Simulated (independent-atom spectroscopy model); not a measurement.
# CoGe: electron backscattering and penetration

Material: CoGe, density 8.429 g/cm³ (from a DFT-relaxed cell). Monte Carlo simulation with 6000 electron tracks, free-atom Dirac elastic cross sections and the Joy-Luo stopping power; no straggling, secondaries or channelling.

Beam tilt 70° from the normal.

| beam (keV) | backscatter coefficient | mean exit energy / beam energy | depth holding 99 % of tracks (nm) | median deposition depth (nm) | radius holding 90 % of exits (nm) |
| --- | --- | --- | --- | --- | --- |
| 2 | 0.57 | 0.75 | 25 | 5.1 | 17 |
| 15 | 0.59 | 0.82 | 580 | 150 | 360 |
| 20 | 0.60 | 0.82 | 960 | 250 | 580 |

Run: 0.87 s of CPU time on 1 thread of Intel(R) Xeon(R) Processor @ 2.60GHz (shared host), peak memory 0.87 GiB.
